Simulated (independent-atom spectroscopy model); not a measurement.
Nd₄S₃NCl₃: electron backscattering and penetration

Material: Nd₄S₃NCl₃, density 5.033 g/cm³ (from a DFT-relaxed cell). Simulated by single-scattering Monte Carlo in a thick homogeneous target (6000 tracks per energy, so values carry statistical noise): Dirac partial-wave elastic cross sections of free atoms and continuous slowing down by the Joy-Luo formula, without straggling or secondary electrons. Tracks are followed down to 3 % of the beam energy or 100 eV, whichever is larger.

Input settings:

```yaml
task: "sem"
elements: ["Nd", "S", "N", "Cl"]
counts: [4, 3, 1, 3]
density: 5.033   # g/cm^3
beam_energy: [2, 10, 20]   # keV
tilt: 0   # deg
```

Beam tilt 0° from the normal.

```
beam (keV)  backscatter coefficient  mean exit energy / beam energy  depth holding 99 % of tracks (nm)  median deposition depth (nm)  radius holding 90 % of exits (nm)
         2                     0.35                            0.70                                 59                            17                                 26
        10                     0.37                            0.72                                610                           190                                330
        20                     0.37                            0.73                               1900                           550                               1000
```

Run: 1.3 s of CPU time on 1 thread of Intel(R) Xeon(R) Processor @ 2.60GHz (shared host), peak memory 0.87 GiB.
